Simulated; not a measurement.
SrZrN2 in space group R-3m (No. 166; Sr on 3a, Zr on 3b, N on 6c), PBE (plane waves, PAW). The conduction-band minimum lies at F, with 3 equivalent valleys. Second derivatives d²E/dk² of the lowest band at one valley (eV·Å²), along Cartesian directions:

```tsv
direction	d²E/dk²
[100]	24.05
[010]	36.88
[001]	34.52
[110]	19.34
[101]	13.35
[011]	26.52
```

Task: Find the principal effective masses, the density-of-states mass and the conductivity mass.

Result: Off-diagonal terms follow from H_xy = H[110] − (H_xx + H_yy)/2, and m*/mₑ = 7.620 eV·Å² over each eigenvalue: 0.16, 0.18, 1.3. One valley's DOS mass (m₁m₂m₃)^(1/3) = 0.34, conductivity mass 3/(Σ 1/mᵢ) = 0.24 mₑ.

Task: What effective density of states Nc follows at 300 K for parabolic valleys?

Result: Nc = 2.509e19 × 3 × (0.34)^(3/2) ≈ 1.5e19 cm⁻³.

The workflow started from a Materials Project entry (that database holds measured and hypothetical structures alike); the Crystallography Open Database copy checked does not list it. Its standing as an ambient phase is unchecked. Symmetry was held in the PBE relaxation; its stability against distortions is not shown here. No spin polarisation was allowed. Spin–orbit coupling is left out wherever it is not named.

Potentials: the later of the program's two PAW sets.

Edges and masses are those of Kohn–Sham bands, whose gap is no quasiparticle gap.
